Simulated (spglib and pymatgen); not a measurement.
```cif
data_LiTl
_chemical_formula_sum 'Li1 Tl1'
_space_group_name_H-M_alt 'Pm-3m'
_space_group_IT_number 221
_space_group_name_Hall '-P 4 2 3'
_cell_length_a 3.43978
_cell_length_b 3.43978
_cell_length_c 3.43978
_cell_angle_alpha 90.000
_cell_angle_beta 90.000
_cell_angle_gamma 90.000
loop_
_atom_site_label
_atom_site_type_symbol
_atom_site_symmetry_multiplicity
_atom_site_Wyckoff_symbol
_atom_site_fract_x
_atom_site_fract_y
_atom_site_fract_z
_atom_site_occupancy
Li1 Li 1 a 0.00000 0.00000 0.00000 1
Tl1 Tl 1 b 0.50000 0.50000 0.50000 1
```

Which lines does a powder of this crystal give with Cu Kα radiation (λ = 1.54184 Å)?

Simulated powder pattern, Cu Kα, λ = 1.54184 Å (kinematic, ideal powder, no thermal factors, no anomalous dispersion; the 30 strongest lines at most, above 1 %, up to 2θ = 90°):

```tsv
2θ (°)	d (Å)	I/Imax (%)	hkl
25.90	3.440	100	(100)
36.96	2.432	90	(110)
45.68	1.986	30	(111)
53.26	1.720	16	(200)
60.15	1.538	41	(210)
66.59	1.404	33	(211)
78.68	1.216	11	(220)
84.50	1.147	21	(221)+(300)
```

The structure is the DFT-relaxed one (GGA, GGA+U or r2SCAN) of Materials Project entry mp-934. Analysis: spglib and pymatgen, 0.01 Å.
